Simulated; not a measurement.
SnH:
```yaml
crystal:
  lattice:
    - [4.64775, 0.00000, 0.00000]
    - [-2.32387, 4.02507, 0.00000]
    - [0.00000, 0.00000, 35.00000]
  atoms:
    - { symbol: Sn, position: [0.33333, 0.66667, 0.48815] }
    - { symbol: Sn, position: [0.66667, 0.33333, 0.51185] }
    - { symbol: H, position: [0.33333, 0.66667, 0.43897] }
    - { symbol: H, position: [0.66667, 0.33333, 0.56103] }
```
The layer is periodic in x and y and isolated along z.

Relaxed with r²SCAN+D4. Independent particles, no excitons; A = (ω/c) L ε₂ for a thin sheet at normal incidence, 0.1 eV broadening.

Q: Tabulate the absorbance from plane-wave PAW r²SCAN+D4.

A: 

```
E (eV)  A xx (%)
------  --------
0.2          0.0
0.4          0.0
0.6          0.0
0.8          0.7
1.0          2.7
1.2          2.6
1.4          2.5
1.6          2.5
1.8          2.6
2.0          2.9
2.2          3.3
2.4          4.0
2.6          5.3
2.8          8.5
3.0         15.7
3.2         25.7
3.4         14.3
3.6         10.1
3.8         11.9
4.0          8.6
4.2          6.8
4.4          5.6
4.6          4.8
4.8          4.3
5.0          3.8
5.2          3.4
5.4          3.0
5.6          2.9
5.8          3.1
6.0          3.5
6.2          3.3
6.4          3.3
6.6          3.7
6.8          4.1
7.0         12.0
7.2         11.9
7.4          3.7
7.6          3.8
7.8          7.4
8.0          5.1
```

Space group P-3m1 (capped honeycomb (chair)-type). The layer was typed in or built on a layer type; whether it exists free-standing was not checked. Symmetry was held in the r²SCAN+D4 relaxation; whether a distortion lowers the energy is not shown. Scalar-relativistic: spin–orbit coupling is off unless named, which matters more the heavier the elements.

Potentials: the later of the program's two PAW sets.
